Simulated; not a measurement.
A run. Input:

Input:
```yaml
crystal:
  lattice:
    - [-2.9159, 2.9159, 1.59095]
    - [2.9159, -2.9159, 1.59095]
    - [2.9159, 2.9159, -1.59095]
  atoms:
    - { symbol: Sn, position: [0.75, 0.25, 0.5] }
    - { symbol: Sn, position: [0.0, 0.0, 0.0] }
kpoints:
  mp_grid: { grid: [12, 12, 12] }
hamiltonian:
  xc: r2scan
  pseudopotentials: { kind: paw }
scf:
  occupations: { method: gaussian, width: 0.1 }
relax:
  f_tol: 0.02
  max_steps: 150
  cell: {}
output: { eigenvalues: true }
```

Output (shortened):

```
Pseudopotential: Sn, paw, valence charge 14
Functional definition: r2SCAN
Crystal: 2 atoms, lattice volume = 54.108 Å³
Basis set: ecut = 500 eV, 1365 PW (Γ), exchange–correlation on 144×144×144 points (64 copies of the dense FFT grid, shifted against one another)
Bands: 18, of which v1, the nominal top of the filled ones, is band 14 counted from 1 (13 counted from 0)
Symmetry: 16 space group operations
Space group: I41/amd (ITA 141), of the structure as read, at distance tolerance 3.8e-5 Å
k-points: 163 of 1728
SCF iter   1: F=—  HF=-12077.009695 eV  |F-HF|=—  |Δ(HF+E_count)|=         —  Δρ=5.57e-3  dr2=7.12e-3  dr2_τ=1.76e-3  ethr=1.77e-3  ⟨swp⟩=5.6  Hψ=14614  notcnv=0
preconditioner: auto → Kerker (q_TF=auto, 2.445 Å⁻¹)
SCF iter   2: F=—  HF=-12077.030530 eV  |F-HF|=—  |Δ(HF+E_count)|=   2.08e-2  Δρ=2.69e-3  dr2=1.98e-3  dr2_τ=4.16e-5  ethr=2.54e-5  ⟨swp⟩=2.0  Hψ=6904  notcnv=0  defer=22
SCF iter   3: F=—  HF=-12077.031298 eV  |F-HF|=—  |Δ(HF+E_count)|=   7.68e-4  Δρ=9.48e-4  dr2=3.34e-4  dr2_τ=1.22e-5  ethr=7.07e-6  ⟨swp⟩=2.0  Hψ=3419  notcnv=0  defer=22
SCF iter   4: F=—  HF=-12077.031373 eV  |F-HF|=—  |Δ(HF+E_count)|=   7.51e-5  Δρ=1.86e-4  dr2=2.39e-5  dr2_τ=1.33e-7  ethr=1.19e-6  ⟨swp⟩=2.8  Hψ=5195  notcnv=0  defer=22
SCF iter   5: F=—  HF=-12077.031388 eV  |F-HF|=—  |Δ(HF+E_count)|=   1.43e-5  Δρ=7.85e-5  dr2=2.96e-6  dr2_τ=7.48e-8  ethr=8.52e-8  ⟨swp⟩=2.7  Hψ=4888  notcnv=0  defer=22
SCF iter   6: F=-12077.031389 eV  HF=-12077.031389 eV  |F-HF|=3.82e-8  |Δ(HF+E_count)|=   1.08e-6  Δρ=1.35e-5  dr2=7.70e-8  dr2_τ=2.48e-9  ethr=3.57e-10  ⟨swp⟩=4.5  Hψ=13878  notcnv=0
SCF 1 converged in 6 iterations: F = -12077.031389 eV  dr2 = 7.70e-8
relax step   1: F+E_penalty+E_count = -12077.03138875 eV  Δ(F+E_penalty+E_count) = +0.000e0 eV  max|allowed force component| = 1.735e-18 eV/Å  Δτ_max = 0.0000 Å  P = +1.075 GPa  Ω = 54.108 Å³  (6 SCF iters, dr2 threshold 1.00e-7 eV, accepted)
Crystal: 2 atoms, lattice volume = 55.654 Å³
Basis set: ecut = 500 eV, 1421 PW (Γ), exchange–correlation on 144×144×144 points (64 copies of the dense FFT grid, shifted against one another)
iter 1 solved again at ethr=2.92e-7 eV; its pass at ethr=3.10e-3 eV (dr2=8.16e-5 eV) is discarded
SCF iter   1: F=—  HF=-12077.018383 eV  |F-HF|=—  |Δ(HF+E_count)|=         —  Δρ=4.59e-4  dr2=8.59e-5  dr2_τ=3.86e-3  ethr=2.92e-7  ⟨swp⟩=2.8  Hψ=20385  notcnv=0
preconditioner: auto → Kerker (q_TF=auto, 2.433 Å⁻¹)
SCF iter   2: F=—  HF=-12077.033929 eV  |F-HF|=—  |Δ(HF+E_count)|=   1.55e-2  Δρ=5.39e-4  dr2=1.13e-4  dr2_τ=6.25e-7  ethr=2.92e-7  ⟨swp⟩=3.0  Hψ=5731  notcnv=0
SCF iter   3: F=—  HF=-12077.033955 eV  |F-HF|=—  |Δ(HF+E_count)|=   2.63e-5  Δρ=4.07e-4  dr2=6.67e-5  dr2_τ=3.32e-7  ethr=2.92e-7  ⟨swp⟩=1.0  Hψ=2934  notcnv=0
SCF iter   4: F=—  HF=-12077.033988 eV  |F-HF|=—  |Δ(HF+E_count)|=   3.35e-5  Δρ=1.51e-4  dr2=1.03e-5  dr2_τ=1.46e-7  ethr=2.38e-7  ⟨swp⟩=1.0  Hψ=2943  notcnv=0
SCF iter   5: F=—  HF=-12077.033993 eV  |F-HF|=—  |Δ(HF+E_count)|=   4.76e-6  Δρ=1.07e-4  dr2=4.68e-6  dr2_τ=9.06e-8  ethr=3.67e-8  ⟨swp⟩=1.0  Hψ=2934  notcnv=0
SCF iter   6: F=—  HF=-12077.033995 eV  |F-HF|=—  |Δ(HF+E_count)|=   2.21e-6  Δρ=7.89e-5  dr2=2.37e-6  dr2_τ=4.48e-8  ethr=1.67e-8  ⟨swp⟩=1.0  Hψ=2934  notcnv=0
SCF iter   7: F=—  HF=-12077.033997 eV  |F-HF|=—  |Δ(HF+E_count)|=   1.40e-6  Δρ=5.13e-5  dr2=9.77e-7  dr2_τ=1.80e-8  ethr=8.45e-9  ⟨swp⟩=1.0  Hψ=2934  notcnv=0
SCF iter   8: F=—  HF=-12077.033997 eV  |F-HF|=—  |Δ(HF+E_count)|=   7.13e-7  Δρ=2.74e-5  dr2=2.76e-7  dr2_τ=5.07e-9  ethr=3.49e-9  ⟨swp⟩=1.7  Hψ=3098  notcnv=0
SCF iter   9: F=-12077.033998 eV  HF=-12077.033998 eV  |F-HF|=1.11e-8  |Δ(HF+E_count)|=   2.80e-7  Δρ=5.70e-6  dr2=1.17e-8  dr2_τ=2.12e-10  ethr=7.14e-10  ⟨swp⟩=4.8  Hψ=9186  notcnv=0
SCF 2 converged in 9 iterations: F = -12077.033998 eV  dr2 = 1.17e-8
relax step   2: F+E_penalty+E_count = -12077.03399769 eV  Δ(F+E_penalty+E_count) = -2.609e-3 eV  max|allowed force component| = 1.735e-18 eV/Å  Δτ_max = 0.0000 Å  P = -0.507 GPa  Ω = 55.654 Å³  energy of the carried Pulay correction = -3.859e-5 eV  (9 SCF …
Crystal: 2 atoms, lattice volume = 55.150 Å³
Basis set: ecut = 500 eV, 1389 PW (Γ), exchange–correlation on 144×144×144 points (64 copies of the dense FFT grid, shifted against one another)
iter 1 solved again at ethr=7.41e-8 eV; its pass at ethr=3.10e-3 eV (dr2=2.08e-5 eV) is discarded
SCF iter   1: F=—  HF=-12077.033369 eV  |F-HF|=—  |Δ(HF+E_count)|=         —  Δρ=1.27e-4  dr2=6.01e-6  dr2_τ=3.90e-4  ethr=7.41e-8  ⟨swp⟩=3.7  Hψ=18986  notcnv=0
preconditioner: auto → Kerker (q_TF=auto, 2.437 Å⁻¹)
SCF iter   2: F=—  HF=-12077.034847 eV  |F-HF|=—  |Δ(HF+E_count)|=   1.48e-3  Δρ=1.66e-4  dr2=1.05e-5  dr2_τ=5.64e-8  ethr=2.15e-8  ⟨swp⟩=3.0  Hψ=5801  notcnv=0
SCF iter   3: F=—  HF=-12077.034849 eV  |F-HF|=—  |Δ(HF+E_count)|=   1.80e-6  Δρ=1.38e-4  dr2=7.40e-6  dr2_τ=3.78e-8  ethr=2.15e-8  ⟨swp⟩=1.0  Hψ=2934  notcnv=0
SCF iter   4: F=—  HF=-12077.034852 eV  |F-HF|=—  |Δ(HF+E_count)|=   2.97e-6  Δρ=7.57e-5  dr2=2.36e-6  dr2_τ=3.03e-8  ethr=2.15e-8  ⟨swp⟩=1.0  Hψ=2934  notcnv=0
SCF iter   5: F=—  HF=-12077.034853 eV  |F-HF|=—  |Δ(HF+E_count)|=   9.46e-7  Δρ=5.54e-5  dr2=1.18e-6  dr2_τ=2.02e-8  ethr=8.42e-9  ⟨swp⟩=1.0  Hψ=2934  notcnv=0
SCF iter   6: F=—  HF=-12077.034853 eV  |F-HF|=—  |Δ(HF+E_count)|=   3.94e-7  Δρ=4.60e-5  dr2=7.87e-7  dr2_τ=1.29e-8  ethr=4.21e-9  ⟨swp⟩=1.0  Hψ=2934  notcnv=0
SCF iter   7: F=—  HF=-12077.034854 eV  |F-HF|=—  |Δ(HF+E_count)|=   3.75e-7  Δρ=3.43e-5  dr2=4.32e-7  dr2_τ=6.96e-9  ethr=2.81e-9  ⟨swp⟩=1.0  Hψ=2934  notcnv=0
SCF iter   8: F=-12077.034854 eV  HF=-12077.034854 eV  |F-HF|=1.48e-7  |Δ(HF+E_count)|=   2.81e-7  Δρ=2.10e-5  dr2=1.63e-7  dr2_τ=2.63e-9  ethr=7.14e-10  ⟨swp⟩=3.4  Hψ=9511  notcnv=0
SCF 3 converged in 8 iterations: F = -12077.034854 eV  dr2 = 1.63e-7
relax step   3: F+E_penalty+E_count = -12077.03485418 eV  Δ(F+E_penalty+E_count) = -8.565e-4 eV  max|allowed force component| = 1.735e-18 eV/Å  Δτ_max = 0.0000 Å  P = -0.019 GPa  Ω = 55.150 Å³  energy of the carried Pulay correction = -2.613e-5 eV  (8 SCF …
Crystal: 2 atoms, lattice volume = 55.150 Å³
iter 1 solved again at ethr=1.72e-7 eV; its pass at ethr=3.10e-3 eV (dr2=4.83e-5 eV) is discarded
SCF iter   1: F=—  HF=-12077.034884 eV  |F-HF|=—  |Δ(HF+E_count)|=         —  Δρ=2.08e-5  dr2=1.61e-7  dr2_τ=9.59e-9  ethr=1.72e-7  ⟨swp⟩=2.8  Hψ=21732  notcnv=0
preconditioner: auto → Kerker (q_TF=auto, 2.437 Å⁻¹)
SCF iter   2: F=—  HF=-12077.034884 eV  |F-HF|=—  |Δ(HF+E_count)|=   2.16e-7  Δρ=1.47e-5  dr2=8.02e-8  dr2_τ=1.34e-9  ethr=5.74e-10  ⟨swp⟩=2.4  Hψ=5233  notcnv=0
SCF iter   3: F=—  HF=-12077.034884 eV  |F-HF|=—  |Δ(HF+E_count)|=   6.44e-8  Δρ=3.54e-6  dr2=6.66e-9  dr2_τ=1.92e-10  ethr=2.86e-10  ⟨swp⟩=2.0  Hψ=3589  notcnv=0
SCF iter   4: F=—  HF=-12077.034884 eV  |F-HF|=—  |Δ(HF+E_count)|=   5.18e-9  Δρ=1.16e-6  dr2=7.64e-10  dr2_τ=6.53e-12  ethr=2.38e-11  ⟨swp⟩=2.0  Hψ=3618  notcnv=0
SCF iter   5: F=—  HF=-12077.034884 eV  |F-HF|=—  |Δ(HF+E_count)|=  6.49e-10  Δρ=2.35e-7  dr2=3.90e-11  dr2_τ=4.32e-13  ethr=2.73e-12  ⟨swp⟩=2.0  Hψ=3589  notcnv=0
SCF iter   6: F=-12077.034884 eV  HF=-12077.034884 eV  |F-HF|=3.64e-12  |Δ(HF+E_count)|=  3.09e-11  Δρ=4.46e-8  dr2=1.51e-12  dr2_τ=1.92e-14  ethr=1.00e-12  ⟨swp⟩=6.4  Hψ=12845  notcnv=0
SCF 4 converged in 6 iterations: F = -12077.034884 eV  dr2 = 1.51e-12
relax step   4: F+E_penalty+E_count = -12077.03488379 eV  Δ(F+E_penalty+E_count) = -2.962e-5 eV  max|allowed force component| = 3.469e-18 eV/Å  Δτ_max = 0.0000 Å  P = -0.019 GPa  Ω = 55.150 Å³  stress off target by 3.14e-2 GPa  SCF on the basis re-selected at …
basis re-selected at this cell: Δ(F+E_penalty+E_count) = -2.962e-5 eV, ΔP = +0.000 GPa vs the last step
the relaxation is at rest under the 16 symmetry operations that the run kept from its start: a minimum is not shown …
SCF converged after 6 iterations
Free energy (F): -12077.034884 eV
Harris-Foulkes:  -12077.034884 eV  (|F-HF|=3.64e-12)
Internal energy: -12077.030421 eV  (E = F + TS)
E sigma→0 (E₀):  -12077.032653 eV
Entropy (-TS):   -0.004463 eV (-2.231 meV/atom)
Fermi energy:    10.432933 eV
--- Per-component energies (eV) ---
  E_band       = -188.537803
  E_kinetic    = 372.531107
  E_local      = -1722.824336  (includes V_loc(G=0)·N_el)
  E_nonlocal   = -65.639310
  E_hartree    = 1075.315686
  E_xc         = -749.228497
  E_vxc        = -208.812239  (∫ρ·V_xc dr)
  E_paw        = -8318.499653  (= ΣΔE_a)
  E_vpaw       = -727.697889  (= ΣTr[D̂ρ^β])
  E_aug_tail   = -0.000001  (compensation charges beyond the density's cutoff)
  E_vtau       = 13.273559  (kinetic-family band-sum trace: ∫τ·v_τ [+ j·A + Jᵃ·Aᵃ] dr)
  E_ewald      = -2670.156057
  E_core_change = 1.470640  (= ΣΔE_core)
  E_smearing   = -0.004463  (= −TS)
  E_closure    =  0.000000  (closes the sum)
  Σ components = -12077.034884   (vs F -12077.034884, Δ=0.00e0)
  [band-id]    e_kinetic+e_local+e_nonlocal+2·e_hartree+e_vxc+e_vpaw+e_augmentation_tail+e_vtau = -188.537736   (vs E_band -188.537803, Δ=6.67e-5)
--- Forces (eV/Å), atoms counted from 1 ---
  atom   1  Sn     0.00000000     0.00000000     0.00000000
  atom   2  Sn     0.00000000     0.00000000     0.00000000
  max |Σ_I F_I| component: 6.94e-18 eV/Å
--- Stress (GPa, compression-positive) ---
       -0.013323       0.000000       0.000000
        0.000000      -0.013323       0.000000
        0.000000       0.000000      -0.031417
  P = ⅓ Tr σ = -0.0194 GPa (-0.194 kbar)
--- Band table (eV; the first three rows and the last of 163) ---
  k-point 0: bands = ["-11.9589", "-11.8746", "-11.8286", "-11.8200", "-11.6638", "-11.6638", "-11.6540", "-11.6540", "-11.5637", "-11.4524", "-1.1095", "6.7197", "8.3142", "8.3142", "13.8069", "16.8956", "16.8956", "17.5779"]
  k-point 1: bands = ["-11.9530", "-11.8757", "-11.8242", "-11.8233", "-11.6666", "-11.6606", "-11.6524", "-11.6518", "-11.5672", "-11.4585", "-1.0445", "6.1214", "8.3916", "8.8015", "14.0960", "16.2332", "16.5492", "17.5824"]
  k-point 2: bands = ["-11.9358", "-11.8784", "-11.8336", "-11.8093", "-11.6756", "-11.6523", "-11.6484", "-11.6453", "-11.5774", "-11.4755", "-0.8497", "5.0777", "8.6225", "9.5385", "14.9359", "15.1398", "15.7474", "17.3757"]
  k-point 162: bands = ["-11.8876", "-11.8876", "-11.6884", "-11.6884", "-11.6761", "-11.6761", "-11.6608", "-11.6608", "-11.6496", "-11.6496", "2.5943", "2.5943", "5.4898", "5.4898", "15.7541", "15.7541", "20.2016", "20.2016"]
--- Relaxed structure (3 steps of the walk, 3 accepted, 1 SCFs on fresh bases) ---
  F+E_penalty+E_count = -12077.03488379 eV   max|allowed force component| = 3.469e-18 eV/Å   (the final SCF, on the basis selected at the relaxed cell)
  cell:  # Å, volume = 55.1503 Å³
    - [-2.9374257940827526, 2.9374257940827526, 1.5979151728450098]
    - [2.9374257940827526, -2.9374257940827526, 1.5979151728450098]
    - [2.9374257940827526, 2.9374257940827526, -1.5979151728450098]
  atoms:
    - { symbol: Sn, position: [0.7499999999999998, 0.24999999999999997, 0.49999999999999994] }
    - { symbol: Sn, position: [0.0, 1.910359321640891e-71, 0.0] }
```

Cost: around 60 core-seconds (rough) on shared cores.

Space group I4_1/amd (β-Sn type). The r²SCAN relaxation kept the symmetry of its start. Spin–orbit coupling is left out wherever it is not named.

Potentials: the later of the program's two PAW sets.

The program is a plane-wave DFT code.
